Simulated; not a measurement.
Energy ranking of HfSnO4 structures

Theory: DFT PBE, scalar-relativistic, plane waves, PAW. Settings: cutoff 420 eV, Γ-centred meshes spaced at most about 0.3 Å⁻¹ (2π included), Gaussian smearing. No spin polarisation.

Formation energies are uncorrected and refer to the elements' standard structures at the same level (O₂ as a molecule). The references include grey tin.

These are static total energies at zero pressure. The comparison covers the computed candidates alone. Spin–orbit coupling, which can matter for Hf, is left out. Kohn–Sham gaps at this level usually fall short of measured ones.

Invented guesses were relaxed alike, and ends that match in structure were merged. ΔE counts from the first row. Coordination counts O atoms around Hf and Sn (those within 1.25 times the shortest such distance or 1.15 times the sum of covalent radii; a plus sign parts nearer from farther groups). The ends were matched against large subsets of the Crystallography Open Database and the Materials Project, so a missing match doesn't prove that a structure is unreported.

| # | reached from | type and space group | atoms | Å³/atom | coordination | ΔE (meV/atom) | gap on mesh (eV) | in databases | checks |
| --- | --- | --- | --- | --- | --- | --- | --- | --- | --- |
| 1 | Hf and Sn ordered on rutile sites | Cmmm (No. 65) | 6 | 12.7 | Hf 6, Sn 6 | 0 | 2.16 | no match | phonons real on a 2×2×2 q mesh, imaginary between its points (to 6i cm⁻¹, which can come from the interpolation) |
| 2 | a relaxed cell, shaken at random and relaxed again | P1 (No. 1) | 6 | 12.1 | Hf 7, Sn 6 | 76 | 2.02 | no match | - |
| 3 | Hf and Sn ordered on fluorite sites | P-4m2 (No. 115) | 6 | 11.7 | Hf 4+4, Sn 4+4 | 87 | 1.78 | no match | - |
| 4 | Hf and Sn ordered on fluorite sites | P4/mmm (No. 123) | 6 | 11.2 | Hf 8, Sn 8 | 186 | 0.70 | no match | - |

The lowest: Space group Cmmm (No. 65), orthorhombic, a = 6.858 Å, b = 6.910 Å, c = 3.228 Å. Hf has 6 O at 2.09–2.11 Å; around Sn lie 6 O at 2.10 Å; O on a site of symmetry 2mm has 2 Hf at 2.09 Å and 1 Sn at 2.10 Å; around O on a site of symmetry m2m lie 2 Sn at 2.10 Å and 1 Hf at 2.11 Å. Its energy over the elements is −2.520 eV/atom. Whether it is stable depends on the other phases of the system, which aren't compared here. An observed structure of this formula, if there is one, may be missing.

```
CELL_PARAMETERS angstrom
3.42894 -3.45523 0.00000
3.42894 3.45523 0.00000
0.00000 0.00000 3.22767
ATOMIC_POSITIONS crystal
Hf 0.00000 0.00000 0.00000
Sn 0.50000 0.50000 0.50000
O 0.19437 0.19437 0.50000
O 0.69435 0.30565 0.00000
O 0.30565 0.69435 0.00000
O 0.80563 0.80563 0.50000
```

The second: Space group P1 (No. 1), triclinic, a = 3.556 Å, b = 3.746 Å, c = 5.567 Å, α = 79.6°, β = 87.2°, γ = 89.7°. Hf has 4 O at 2.04–2.09 Å, 1 O at 2.24 Å, 1 O at 2.38 Å and 1 O at 2.52 Å; Sn has 4 O at 2.05–2.11 Å, 2 O at 2.24–2.28 Å and 1 O at 2.69 Å; O on its first site is surrounded by 2 Hf at 2.04–2.09 Å, 1 Sn at 2.28 Å, 4 O at 2.62–2.76 Å and 1 Sn at 2.69 Å; O on its second site is surrounded by 2 Sn at 2.08–2.11 Å and 2 Hf at 2.38–2.52 Å; 2 more sites not described. Counting O atoms around Hf and Sn, the first has Hf 6, Sn 6 and the second has Hf 7, Sn 6. Shaken at random and relaxed again, row 1 came back. Shaken at random and relaxed again, row 3 falls into row 2, 11 meV/atom lower, so it is a saddle point or a shallow minimum. Cells without such a test can be saddle points. Some candidate types were left out of the draw beforehand, so a known form may be missing.
